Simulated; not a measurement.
The slice is one period of a {100} plane through atoms; its size isn't given.

All values below come from PBEsol (plane waves to 420 eV, PAW, scalar-relativistic). These are valence fields of a PAW run, semicore shells included where kept as valence: close to a nucleus they are smooth pseudo fields.

```
|*#@@@#=:.   .:=#@@@#|
|@@@@%*=:.   .:=*%@@@|
|@@@%#+-.     .-+#%@@|
|@@%#+=:.     .:=+#%@|
|##*+=:.       .:=+*#|
|+==-:.         .:-==|
|:::..           ..::|
|...               ..|
|                    |
|                    |
|                    |
|...               ..|
|:::..           ..::|
|+==-:.         .:-==|
|##*+=:.       .:=+*#|
|@@%#+=:.     .:=+#%@|
|@@@%#+-.     .-+#%@@|
|@@@@%*=:.   .:=*%@@@|
|*#@@@#=:.   .:=#@@@#|
|=*@@@#+:.   .:+#@@@*|
```
Scale: ten equal steps from -1.42 (start of ' ') to 0.15 (end of '@'), in the order ' .:-=+*#%@'. Values: log₁₀ of the valence density in e/Å³. The map has 20 points along u (one character each, u = 0 at the left) and 20 along v (v = 0 in the bottom row). The scale is logarithmic, as a density can span decades between atoms and voids.

```
|xxx998400000004899xx|
|xx89973000100037998x|
|89999620011100269999|
|99996300012100036999|
|88763100123210013678|
|54320001244421000234|
|10000012455542100000|
|00000124566654210000|
|00011245666665421100|
|00112345666665432110|
|00011245666665421100|
|00000124566654210000|
|10000012455542100000|
|54320001244421000234|
|88763100123210013678|
|99996300012100036999|
|89999620011100269999|
|xx89973000100037998x|
|xxx998400000004899xx|
|xxx898510000015898xx|
```
Scale: ten equal steps from 0.10 (start of '0') to 0.87 (end of '9'), in the order '0123456789'. Values: electron localisation function (ELF). The map has 20 points along u (one character each, u = 0 at the left) and 20 along v (v = 0 in the bottom row). Points within 0.5 Å of a nucleus are blanked (x), as the pseudised field means little there.

Q: Which relaxed crystal do these maps come from?
(A) Ba (fcc, Cu type)
(B) Ag (fcc, Cu type)
(C) Li (fcc, Cu type)
(D) Cu (fcc, Cu type)

A: A, Ba (fcc, Cu type). Atoms on the slice: Ba at (0.00, 0.00)

All were relaxed with their symmetry unable to fall. Cu is run without spin polarisation. This is one of several known forms of Li; the measured ambient cells at hand have space group No. 229. This structure of Ba comes from the Materials Project and wasn't matched to a measured cell, so whether it has been observed is unchecked; the measured ambient cells at hand have space group No. 229.
